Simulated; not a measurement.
Level of theory: DFT, r²SCAN, scalar-relativistic, no spin polarisation; plane waves to 600 eV with PAW datasets, 8×8×8 k-mesh, Gaussian smearing of 0.05 eV; PAW files: the program's generated set soft_2.

A compound XAl has these computed properties.

```yaml
Space_group: Pm-3m (No. 221) at a tolerance of 0.01 Å
Conventional_cell: a = 4.276 Å, b = 4.276 Å, c = 4.276 Å, α = 90.00°, β = 90.00°, γ = 90.00°
Volume: 39.10 Å³/atom
Band_gap: zero (metallic)
Density_of_states_at_the_Fermi_level: 0.84 states/(eV·atom)
Bader_charges: X 1.06; Al -1.06 e
Formation_energy_from_the_elements_0_K_uncorrected: 0.08 eV/atom (unstable against the elements)
Bulk_modulus_Birch–Murnaghan: 22 GPa
```

Sites: X on 1a, Al on 1b.

Problem. Which element is X?
A. Ac
B. Th
C. Fr
D. Ra

Solution. D. X is Ra, so the compound is RaAl.

The start was a prototype's sites filled with these elements, not a measured cell.

No spin–orbit coupling, a notable omission for heavy elements.

Wall times with 2 atoms in the input, where recorded: r2SCAN fixed-volume relaxation (5 runs), 11 to 14 s each; r2SCAN single point, 16 s. They ran on 2 threads (processor not recorded). This isn't a like-for-like benchmark. The program was a development build.
